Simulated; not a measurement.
A starting guess for Be:

```yaml
crystal:
  lattice:
    - [0.00000, 2.34734, 2.34734]
    - [2.34734, 0.00000, 2.34734]
    - [2.34734, 2.34734, 0.00000]
  atoms:
    - { symbol: Be, position: [0.00000, 0.00000, 0.00000] }
    - { symbol: Be, position: [0.25000, 0.25000, 0.25000] }
```

### Question
What pressure does PBE in a plane-wave PAW code find here?

### Answer
6.9 GPa.

### Question
Cell and atoms are relaxed under the start's symmetry. What changes?

### Answer
The volume grows by 13.6 % and the energy changes by -34 meV/atom; space group Fd-3m. Structure at the end of this first relaxation, on a coarse k-mesh:
```yaml
crystal:
  lattice:
    - [0.00000, 2.44950, 2.44950]
    - [2.44950, 0.00000, 2.44950]
    - [2.44950, 2.44950, 0.00000]
  atoms:
    - { symbol: Be, position: [0.00000, 0.00000, 0.00000] }
    - { symbol: Be, position: [0.25000, 0.25000, 0.25000] }
```

The start of the workflow was typed in or built on a structure type; neither database checked (COD, Materials Project) lists it. It is not the phase usual at ambient conditions (space group No. 194). Symmetry was held in the PBE relaxation; its stability against distortions is not shown here.

Potentials: the earlier of the program's two PAW sets.
